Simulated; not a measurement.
A starting guess for NaI:

```yaml
crystal:
  lattice:
    - [0.00000, 3.23640, 3.23640]
    - [3.23640, 0.00000, 3.23640]
    - [3.23640, 3.23640, 0.00000]
  atoms:
    - { symbol: Na, position: [0.00000, 0.00000, 0.00000] }
    - { symbol: I, position: [0.50000, 0.50000, 0.50000] }
```

Problem. What pressure does PBE (plane waves, PAW) find here?

Solution. 0.4 GPa.

Problem. Cell and atoms are relaxed under the start's symmetry. What changes?

Solution. The volume grows by 2.6 % and the energy changes by -1 meV/atom; space group Fm-3m. Structure at the end of this first relaxation, on a coarse k-mesh:
```yaml
crystal:
  lattice:
    - [0.00000, 3.26400, 3.26400]
    - [3.26400, 0.00000, 3.26400]
    - [3.26400, 3.26400, 0.00000]
  atoms:
    - { symbol: Na, position: [0.00000, 0.00000, 0.00000] }
    - { symbol: I, position: [0.50000, 0.50000, 0.50000] }
```

The PBE relaxation kept the symmetry of its start. Scalar-relativistic: spin–orbit coupling is off unless named, which matters more the heavier the elements.

Potentials: the later of the program's two PAW sets.
